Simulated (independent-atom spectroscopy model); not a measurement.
## LiInF₄: calculated X-ray and electron spectroscopy data

Density 4.76 g/cm³ (from a DFT-relaxed cell); formula mass 198 g/mol; mass fractions Li 3.5 %, In 58.1 %, F 38.4 %.

**Electron backscattering and penetration.** Simulated by single-scattering Monte Carlo in a thick homogeneous target (6000 tracks per energy, so values carry statistical noise): Dirac partial-wave elastic cross sections of free atoms and continuous slowing down by the Joy-Luo formula, without straggling or secondary electrons. Tracks are followed down to 3 % of the beam energy or 100 eV, whichever is larger.

Beam tilt 0° from the normal.

```
beam (keV)  backscatter coefficient  mean exit energy / beam energy  depth holding 99 % of tracks (nm)  median deposition depth (nm)  radius holding 90 % of exits (nm)
         2                     0.26                            0.67                                 51                            17                                 24
         5                     0.26                            0.68                                210                            67                                110
        30                     0.28                            0.68                               3800                          1200                               2300
```

**Microprobe k-ratios.** k-ratios are calculated against notional pure-element standards by Monte Carlo with 8000 tracks; absorption is included, secondary fluorescence is not, and H to Be give no line. Absorption of lines under 1 keV comes from tables that are poor there, so their k-ratios are uncertain by tens of per cent; lines near an edge of the matrix are ill-defined too.

Beam 10 keV at normal incidence, take-off angle 40°.

```tsv
line	mass share (%)	k-ratio	k / mass fraction	escaping fraction	mean depth (nm)
In Lα	58.1	0.494	0.85	0.96	160
F Kα	38.4	0.214	0.56	0.41	200
```

Cost: of two timed runs behind this (inputs of 24 atoms), the shorter took 0.39 s of wall time and the longer 1 s, on one thread of Intel Xeon at 2.6 GHz (Ice Lake). The hosts were shared with other jobs, which can slow a run.
